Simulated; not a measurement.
Consider the following.

Nb:
Space group R-3m, hexagonal axes (No. 166); a = b = 4.694 Å, c = 2.754 Å, α = β = 90.00°, γ = 120.00°

```tsv
atom	site	symmetry	x	y	z
Nb	3a	-3m	0.0000	0.0000	0.0000
```
(The calculation used a cell of 1 atom; values per cell refer to that cell.)

This is a hypothetical rhombohedral cell, relaxed with PBEsol; niobium itself is bcc.

### Question
All from PBEsol (plane waves, PAW), unless another level is named. Estimate the density of states at the Fermi level.

### Answer
1.5 states/eV per atom (mean over ±0.08 eV).

The cell lies within 0.15 Å of space group Im-3m (bcc (W type)), so the lower symmetry may be a remainder of the relaxation. The cell was relaxed with PBEsol under the symmetry of its start. The run is not spin-polarised. Axis ratios of metals converge slowly with the k-mesh, so a and c are less sure than the volume. Scalar-relativistic: spin–orbit coupling is off unless named, which matters more the heavier the elements.

Potentials: the earlier of the program's two PAW sets. The files were generated under PBE; for other functionals the program regenerates the frozen cores, and for LDA and PBEsol the local potential too.
